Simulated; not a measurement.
SiGe (R-3m), relaxed with PBEsol (plane waves, PAW): a = b = 3.9209 Å, c = 19.1753 Å, α = β = 90.00°, γ = 120.00°.

| Item | Value |
|---|---|
| gap (eV) | 0.33 |
| ΔH_f (eV/atom) | 0.01 |
| B₀ by P(V) fit (GPa) | 80.8 |
| K_Hill (GPa) | 81.0 |
| G_Hill (GPa) | 56.6 |
| electron conductivity mass (mₑ) | 0.19 |
| Θ_D (K) | 451 |

### Question
The same phase is relaxed and computed with r²SCAN in the same code. What are the cell and these values now?

### Answer
a = b = 3.924 Å, c = 19.197 Å, α = β = 90.00°, γ = 120.00°.

* **gap (eV)**: 0.65
* **ΔH_f (eV/atom)**: 0.01
* **B₀ by P(V) fit (GPa)**: 84.3
* **K_Hill (GPa)**: 84.6
* **G_Hill (GPa)**: 63.3
* **electron conductivity mass (mₑ)**: 0.21
* **Θ_D (K)**: 476

Typed or built starts, not in the databases checked: SiGe, R-3m (Si on 6c, Ge on 6c). All cells were relaxed under the symmetry of their starts (and spin orders); stability against distortions was not tested throughout. Spin–orbit coupling is left out wherever it is not named.

Potentials: the earlier of the program's two PAW sets. The files were generated under PBE; for other functionals the program regenerates the frozen cores, and for LDA and PBEsol the local potential too.

The program is a plane-wave DFT code.

Formation energies count from the lowest solids of the elements computed at the same level, not from gases.
